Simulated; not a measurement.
MgO:
```xyz
2
Lattice="2.6335 0.0000 0.0000 0.0000 2.6335 0.0000 0.0000 0.0000 2.6335" Properties=species:S:1:pos:R:3 pbc="T T T"
Mg     0.0000     0.0000     0.0000
O      1.3168     1.3168     1.3168
```

Tensor components refer to the Cartesian frame of this cell.

### Question
Give the high-frequency dielectric tensor and the Born effective charge tensors of the independent atoms from DFPT, PBEsol (plane waves, PAW).

### Answer

ε∞:
```
3.78  0.00  0.00
0.00  3.78  0.00
0.00  0.00  3.78
```
Z* of atom 1 (Mg), rows: field, columns: displacement, in e:
```
2.14  0.00  0.00
0.00  2.14  0.00
0.00  0.00  2.14
```
Z* of atom 2 (O), rows: field, columns: displacement, in e:
```
-2.14   0.00   0.00
 0.00  -2.14   0.00
 0.00   0.00  -2.14
```

Space group Pm-3m (CsCl type). This is a known high-pressure phase of the composition, computed here at zero pressure and temperature. Symmetry was held in the PBEsol relaxation. At this level the phase is dynamically unstable (imaginary phonons).

Potentials: the earlier of the program's two PAW sets. The files were generated under PBE; for other functionals the program regenerates the frozen cores, and for LDA and PBEsol the local potential too.
